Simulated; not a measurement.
Data:

EuS:
```
CELL_PARAMETERS angstrom
      0.00000     2.92507     2.92507
      2.92507     0.00000     2.92507
      2.92507     2.92507     0.00000
ATOMIC_POSITIONS crystal
  Eu 0.00000 0.00000 0.00000
  S  0.50000 0.50000 0.50000
```
The run is spin-polarised.

This is the PBE-relaxed structure.

Q: All from DFT-PBE with PAW potentials, unless another level is named. Predict the Bader charges.

A: Eu +1.43, S -1.43 e.

Space group Fm-3m (rock salt). The PBE relaxation kept the symmetry of its start. Magnetic state: ferromagnetic, chosen from 3 collinear starts compared on coarse meshes (ties went to the first, and starts can fall back to one state), not a proven ground state. The 4f shell is in the valence, and the state reached may lie above the lowest one. No Hubbard U is applied. Spin–orbit coupling is left out wherever it is not named.

Potentials: the later of the program's two PAW sets.
